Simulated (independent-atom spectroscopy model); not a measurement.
# Electron backscattering and penetration of HoNi

Material: HoNi, density 9.426 g/cm³ (from a cell in the Crystallography Open Database). Monte Carlo simulation with 6000 electron tracks, free-atom Dirac elastic cross sections and the Joy-Luo stopping power; no straggling, secondaries or channelling.

Input settings:

```yaml
task: "sem"
elements: ["Ho", "Ni"]
counts: [1, 1]
density: 9.426   # g/cm^3
beam_energy: [3, 5, 15]   # keV
tilt: 30   # deg
```

Beam tilt 30° from the normal.

| beam (keV) | backscatter coefficient | mean exit energy / beam energy | depth holding 99 % of tracks (nm) | median deposition depth (nm) | radius holding 90 % of exits (nm) |
| --- | --- | --- | --- | --- | --- |
| 3 | 0.44 | 0.73 | 57 | 15 | 29 |
| 5 | 0.44 | 0.75 | 120 | 33 | 60 |
| 15 | 0.45 | 0.76 | 630 | 180 | 340 |

Run: 0.63 s of CPU time on 1 thread of Intel(R) Xeon(R) Processor @ 2.60GHz (shared host), peak memory 0.87 GiB.
